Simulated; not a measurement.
Li2SiS3 in space group Cmc2_1 (No. 36; Li on 8b, Si on 4a, S on 8b, S on 4a) at seven volumes, DFT-r²SCAN with PAW potentials, shape and atoms relaxed at each. One row is withheld.

```csv
V (Å³/atom),P (GPa)
17.807,4.62
18.394,2.81
18.981,1.29
19.568,0.00
20.155,-1.08
20.742,?
21.329,-2.77
```

Problem. Fit the shown pressures and predict the withheld one.

Solution. Third-order Birch–Murnaghan: P = (3/2)B₀(x^(7/2) − x^(5/2))[1 + (3/4)(B′ − 4)(x − 1)] with x = (V₀/V)^(2/3). Least squares on the six rows gives V₀ = 19.569 Å³/atom, B₀ = 39.28 GPa, B′ = 4.65. At V = 20.742, x = 0.9619 and P = -2.00 GPa. The run itself gave -2.00 GPa.

The first step of the workflow began from a Materials Project structure, measured or hypothetical; the Crystallography Open Database copy checked does not list it. Its standing as an ambient phase is unchecked. Symmetry was held in the r²SCAN relaxation; whether a distortion lowers the energy is not shown.

Potentials: the later of the program's two PAW sets.
